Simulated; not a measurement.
Input:

Input:
```yaml
crystal:
  lattice:
    - [7.0850623622, 0.0, 0.0]
    - [0.0, 7.0850623622, 0.0]
    - [0.0, 0.0, 7.0850623622]
  atoms:
    - { symbol: Ga, position: [0.25, 0.0, 0.5] }
    - { symbol: Ga, position: [0.5, 0.25, 0.0] }
    - { symbol: Ga, position: [0.5, 0.75, 0.0] }
    - { symbol: Ga, position: [0.75, 0.0, 0.5] }
    - { symbol: Ga, position: [0.0, 0.5, 0.75] }
    - { symbol: Ga, position: [0.0, 0.5, 0.25] }
    - { symbol: As, position: [0.25, 0.5, 0.0] }
    - { symbol: As, position: [0.0, 0.25, 0.5] }
    - { symbol: As, position: [0.0, 0.75, 0.5] }
    - { symbol: As, position: [0.75, 0.5, 0.0] }
    - { symbol: As, position: [0.5, 0.0, 0.75] }
    - { symbol: As, position: [0.5, 0.0, 0.25] }
kpoints:
  mp_grid: { grid: [6, 6, 6] }
basis: { xc_grid: 2 }
hamiltonian:
  xc: pbe
  pseudopotentials: { kind: paw }
scf:
  occupations: { method: gaussian, width: 0.05 }
relax:
  f_tol: 0.01
  max_steps: 60
  cell: { stress_tol: 0.008 }
output: { eigenvalues: true }
```

Output (shortened):

```
Pseudopotential: Ga, paw, valence charge 13
Pseudopotential: As, paw, valence charge 15
Functional definition: PBE
Crystal: 12 atoms, lattice volume = 355.657 Å³
Basis set: ecut = 420 eV, 6979 PW (Γ), exchange–correlation on 96×96×96 points (8 copies of the dense FFT grid, shifted against one another)
Bands: 101, of which v1, the nominal top of the filled ones, is band 84 counted from 1 (83 counted from 0)
Symmetry: 48 space group operations
Space group: Pm-3n (ITA 223), of the structure as read, at distance tolerance 7.1e-5 Å
k-points: 20 of 216
SCF iter   1: F=—  HF=-51837.311626 eV  |F-HF|=—  |Δ(HF+E_count)|=         —  Δρ=2.01e-3  dr2=3.74e-2  ethr=1.77e-3  ⟨swp⟩=6.2  Hψ=7140  notcnv=0  defer=21
preconditioner: auto → Resta (q_TF=auto, 2.408 Å⁻¹)
SCF iter   2: F=—  HF=-51837.304805 eV  |F-HF|=—  |Δ(HF+E_count)|=   6.82e-3  Δρ=1.32e-3  dr2=1.51e-2  ethr=2.22e-5  ⟨swp⟩=2.0  Hψ=3055  notcnv=0  defer=81
SCF iter   3: F=—  HF=-51837.313583 eV  |F-HF|=—  |Δ(HF+E_count)|=   8.78e-3  Δρ=1.09e-3  dr2=4.68e-3  ethr=8.99e-6  ⟨swp⟩=2.0  Hψ=2999  notcnv=0  defer=81
SCF iter   4: F=—  HF=-51837.313076 eV  |F-HF|=—  |Δ(HF+E_count)|=   5.07e-4  Δρ=3.82e-4  dr2=7.66e-4  ethr=2.78e-6  ⟨swp⟩=2.0  Hψ=2957  notcnv=0  defer=81
SCF iter   5: F=—  HF=-51837.314136 eV  |F-HF|=—  |Δ(HF+E_count)|=   1.06e-3  Δρ=1.68e-4  dr2=1.01e-4  ethr=4.56e-7  ⟨swp⟩=2.0  Hψ=3539  notcnv=0  defer=81
SCF iter   6: F=—  HF=-51837.314083 eV  |F-HF|=—  |Δ(HF+E_count)|=   5.23e-5  Δρ=1.14e-4  dr2=3.17e-5  ethr=5.99e-8  ⟨swp⟩=2.0  Hψ=3492  notcnv=0  defer=81
SCF iter   7: F=—  HF=-51837.314195 eV  |F-HF|=—  |Δ(HF+E_count)|=   1.12e-4  Δρ=3.53e-5  dr2=3.35e-6  ethr=1.89e-8  ⟨swp⟩=2.0  Hψ=2890  notcnv=0  defer=81
SCF iter   8: F=—  HF=-51837.314194 eV  |F-HF|=—  |Δ(HF+E_count)|=   7.39e-7  Δρ=1.00e-5  dr2=1.79e-7  ethr=1.99e-9  ⟨swp⟩=2.0  Hψ=3492  notcnv=0  defer=81
SCF iter   9: F=-51837.314194 eV  HF=-51837.314194 eV  |F-HF|=5.75e-8  |Δ(HF+E_count)|=   9.69e-8  Δρ=4.34e-6  dr2=3.64e-8  ethr=5.95e-11  ⟨swp⟩=10.5  Hψ=8499  notcnv=0
SCF 1 converged in 9 iterations: F = -51837.314194 eV  dr2 = 3.64e-8
relax step   1: F+E_penalty+E_count = -51837.31419431 eV  Δ(F+E_penalty+E_count) = +0.000e0 eV  max|allowed force component| = 2.010e-17 eV/Å  Δτ_max = 0.0000 Å  P = +0.026 GPa  Ω = 355.657 Å³  (9 SCF iters, dr2 threshold 1.00e-7 eV, accepted)
Crystal: 12 atoms, lattice volume = 355.840 Å³
iter 1 solved again at ethr=1.50e-9 eV; its pass at ethr=3.10e-3 eV (dr2=2.52e-6 eV) is discarded
SCF iter   1: F=—  HF=-51837.314145 eV  |F-HF|=—  |Δ(HF+E_count)|=         —  Δρ=1.94e-5  dr2=2.30e-6  ethr=1.50e-9  ⟨swp⟩=2.4  Hψ=7672  notcnv=0
preconditioner: auto → Resta (q_TF=auto, 2.408 Å⁻¹)
SCF iter   2: F=—  HF=-51837.314181 eV  |F-HF|=—  |Δ(HF+E_count)|=   3.65e-5  Δρ=1.14e-5  dr2=9.22e-7  ethr=1.37e-9  ⟨swp⟩=1.0  Hψ=2020  notcnv=0
SCF iter   3: F=—  HF=-51837.314181 eV  |F-HF|=—  |Δ(HF+E_count)|=   1.22e-7  Δρ=3.76e-6  dr2=6.49e-8  ethr=5.49e-10  ⟨swp⟩=3.0  Hψ=3435  notcnv=0
SCF iter   4: F=—  HF=-51837.314181 eV  |F-HF|=—  |Δ(HF+E_count)|=   3.18e-8  Δρ=1.70e-6  dr2=2.18e-8  ethr=3.86e-11  ⟨swp⟩=2.0  Hψ=3691  notcnv=0
SCF iter   5: F=—  HF=-51837.314181 eV  |F-HF|=—  |Δ(HF+E_count)|=   2.19e-9  Δρ=4.48e-7  dr2=1.44e-9  ethr=1.03e-12  ⟨swp⟩=3.1  Hψ=8469  notcnv=0
SCF iter   6: F=-51837.314181 eV  HF=-51837.314181 eV  |F-HF|=5.53e-10  |Δ(HF+E_count)|=   1.49e-9  Δρ=2.46e-7  dr2=2.98e-10  ethr=1.00e-12  ⟨swp⟩=4.0  Hψ=7090  notcnv=0
SCF 2 converged in 6 iterations: F = -51837.314181 eV  dr2 = 2.98e-10
relax step   2: F+E_penalty+E_count = -51837.31418097 eV  Δ(F+E_penalty+E_count) = +1.334e-5 eV  max|allowed force component| = 3.721e-17 eV/Å  Δτ_max = 0.0000 Å  P = +0.003 GPa  Ω = 355.840 Å³  energy of the carried Pulay correction = -3.035e-5 eV  (6 SCF …
Crystal: 12 atoms, lattice volume = 355.840 Å³
iter 1 solved again at ethr=2.08e-7 eV; its pass at ethr=3.10e-3 eV (dr2=3.49e-4 eV) is discarded
SCF iter   1: F=—  HF=-51837.314044 eV  |F-HF|=—  |Δ(HF+E_count)|=         —  Δρ=1.18e-6  dr2=2.91e-9  ethr=2.08e-7  ⟨swp⟩=3.0  Hψ=12195  notcnv=0
preconditioner: auto → Resta (q_TF=auto, 2.408 Å⁻¹)
SCF iter   2: F=—  HF=-51837.314181 eV  |F-HF|=—  |Δ(HF+E_count)|=   1.37e-4  Δρ=1.08e-6  dr2=2.72e-9  ethr=1.73e-12  ⟨swp⟩=4.0  Hψ=5804  notcnv=0
SCF iter   3: F=—  HF=-51837.314181 eV  |F-HF|=—  |Δ(HF+E_count)|=   2.12e-9  Δρ=4.85e-7  dr2=6.05e-10  ethr=1.62e-12  ⟨swp⟩=2.0  Hψ=2655  notcnv=0
SCF iter   4: F=—  HF=-51837.314181 eV  |F-HF|=—  |Δ(HF+E_count)|=  4.66e-10  Δρ=1.32e-7  dr2=4.96e-11  ethr=1.00e-12  ⟨swp⟩=2.0  Hψ=2802  notcnv=0
SCF iter   5: F=—  HF=-51837.314181 eV  |F-HF|=—  |Δ(HF+E_count)|=  5.82e-11  Δρ=3.92e-8  dr2=3.19e-12  ethr=1.00e-12  ⟨swp⟩=1.1  Hψ=2023  notcnv=0
SCF iter   6: F=—  HF=-51837.314181 eV  |F-HF|=—  |Δ(HF+E_count)|=    0.00e0  Δρ=5.83e-8  dr2=7.00e-12  ethr=1.00e-12  ⟨swp⟩=5.2  Hψ=7732  notcnv=0  recentre
SCF iter   7: F=-51837.314181 eV  HF=-51837.314181 eV  |F-HF|=2.18e-11  |Δ(HF+E_count)|=  1.46e-11  Δρ=2.78e-8  dr2=1.54e-12  ethr=1.00e-12  ⟨swp⟩=4.0  Hψ=7865  notcnv=0
SCF 3 converged in 7 iterations: F = -51837.314181 eV  dr2 = 1.54e-12
relax step   3: F+E_penalty+E_count = -51837.31418097 eV  Δ(F+E_penalty+E_count) = -1.673e-10 eV  max|allowed force component| = 3.284e-17 eV/Å  Δτ_max = 0.0000 Å  P = +0.004 GPa  Ω = 355.840 Å³  stress off target by 3.55e-3 GPa  SCF on the basis re-selected …
basis re-selected at this cell: Δ(F+E_penalty+E_count) = -1.673e-10 eV, ΔP = +0.000 GPa vs the last step
the relaxation is at rest under the 48 symmetry operations that the run kept from its start: a minimum is not shown …
SCF converged after 7 iterations
Stability not checked: this state was not tested for a lower state beside it, because too few of the mixer's solves of this state at the end of the SCF gave a …
Free energy (F): -51837.314181 eV
Harris-Foulkes:  -51837.314181 eV  (|F-HF|=2.18e-11)
Internal energy: -51837.313688 eV  (E = F + TS)
E sigma→0 (E₀):  -51837.313934 eV
Entropy (-TS):   -0.000493 eV (-0.041 meV/atom)
Fermi energy:    5.244933 eV
--- Per-component energies (eV) ---
  E_band       = -2355.367501
  E_kinetic    = 1307.708745
  E_local      = -29067.219679  (includes V_loc(G=0)·N_el)
  E_nonlocal   = -1475.868049
  E_hartree    = 14386.897330
  E_xc         = -885.786465
  E_vxc        = -817.687349  (∫ρ·V_xc dr)
  E_paw        = -22944.600550  (= ΣΔE_a)
  E_vpaw       = -1076.095376  (= ΣTr[D̂ρ^β])
  E_aug_tail   = -0.000635  (compensation charges beyond the density's cutoff)
  E_ewald      = -13158.444385
  E_smearing   = -0.000493  (= −TS)
  E_closure    = 0.000000  (closes the sum)
  Σ components = -51837.314181   (vs F -51837.314181, Δ=0.00e0)
  [band-id]    e_kinetic+e_local+e_nonlocal+2·e_hartree+e_vxc+e_vpaw+e_augmentation_tail = -2355.367683   (vs E_band -2355.367501, Δ=-1.82e-4)
--- Forces (eV/Å), atoms counted from 1 ---
  atom   1  Ga     0.00000000     0.00000000     0.00000000
  atom   2  Ga     0.00000000     0.00000000     0.00000000
  atom   3  Ga     0.00000000     0.00000000     0.00000000
  atom   4  Ga     0.00000000     0.00000000     0.00000000
  atom   5  Ga     0.00000000     0.00000000     0.00000000
  atom   6  Ga     0.00000000     0.00000000     0.00000000
  atom   7  As     0.00000000     0.00000000     0.00000000
  atom   8  As     0.00000000     0.00000000     0.00000000
  atom   9  As     0.00000000     0.00000000     0.00000000
  atom  10  As     0.00000000     0.00000000     0.00000000
  atom  11  As     0.00000000     0.00000000     0.00000000
  atom  12  As     0.00000000     0.00000000     0.00000000
  max |Σ_I F_I| component: 2.23e-17 eV/Å
--- Stress (GPa, compression-positive) ---
        0.003549       0.000000       0.000000
        0.000000       0.003549       0.000000
        0.000000       0.000000       0.003549
  P = ⅓ Tr σ = 0.0035 GPa (0.035 kbar)
--- Band table (eV; the first three rows and the last of 20) ---
  k-point 0: bands = ["-29.8624", "-29.8624", "-29.8624", "-29.8617", "-29.8617", "-29.8617", "-29.8604", "-29.8604", "-29.8604", "-29.8603", "-29.8603", "-29.8603", "-29.8599", "-29.8596", "-29.8596", "-29.8530", "-29.8530", "-29.8530", "-29.8518", …
  k-point 1: bands = ["-29.8624", "-29.8624", "-29.8624", "-29.8618", "-29.8617", "-29.8617", "-29.8604", "-29.8604", "-29.8603", "-29.8603", "-29.8603", "-29.8603", "-29.8598", "-29.8596", "-29.8592", "-29.8535", "-29.8530", "-29.8530", "-29.8518", …
  k-point 2: bands = ["-29.8622", "-29.8622", "-29.8622", "-29.8619", "-29.8615", "-29.8615", "-29.8607", "-29.8607", "-29.8603", "-29.8603", "-29.8603", "-29.8603", "-29.8597", "-29.8596", "-29.8580", "-29.8547", "-29.8530", "-29.8530", "-29.8517", …
  k-point 19: bands = ["-29.8613", "-29.8613", "-29.8613", "-29.8613", "-29.8613", "-29.8613", "-29.8611", "-29.8611", "-29.8611", "-29.8611", "-29.8610", "-29.8610", "-29.8564", "-29.8564", "-29.8564", "-29.8564", "-29.8564", "-29.8564", "-29.8516", …
--- Relaxed structure (2 steps of the walk, 2 accepted, 1 SCFs on fresh bases) ---
  F+E_penalty+E_count = -51837.31418097 eV   max|allowed force component| = 3.284e-17 eV/Å   (the final SCF, on the basis selected at the relaxed cell)
  cell:  # Å, volume = 355.8400 Å³
    - [7.086279035822376, 0.0, 0.0]
    - [0.0, 7.086279035822376, 0.0]
    - [0.0, 0.0, 7.086279035822376]
  atoms:
    - { symbol: Ga, position: [0.24999999999999997, 0.0, 0.49999999999999994] }
    - { symbol: Ga, position: [0.49999999999999994, 0.24999999999999997, 0.0] }
    - { symbol: Ga, position: [0.49999999999999994, 0.7500000000000001, 0.0] }
    - { symbol: Ga, position: [0.7500000000000001, 0.0, 0.49999999999999994] }
    - { symbol: Ga, position: [0.0, 0.49999999999999994, 0.7500000000000001] }
    - { symbol: Ga, position: [0.0, 0.49999999999999994, 0.24999999999999997] }
    - { symbol: As, position: [0.24999999999999997, 0.49999999999999994, 0.0] }
    - { symbol: As, position: [0.0, 0.24999999999999997, 0.49999999999999994] }
    - { symbol: As, position: [0.0, 0.7500000000000001, 0.49999999999999994] }
    - { symbol: As, position: [0.7500000000000001, 0.49999999999999994, 0.0] }
    - { symbol: As, position: [0.49999999999999994, 0.0, 0.7500000000000001] }
    - { symbol: As, position: [0.49999999999999994, 0.0, 0.24999999999999997] }
```

Cost: roughly 2.4 core-minutes on shared cores.

The start of the workflow was typed in or built on a structure type; neither database checked (COD, Materials Project) lists it. It is not the phase usual at ambient conditions (space group No. 216). Symmetry was held in the PBE relaxation; its stability against distortions is not shown here. Spin–orbit coupling is left out wherever it is not named.

Potentials: the later of the program's two PAW sets.

The program is a plane-wave DFT code.
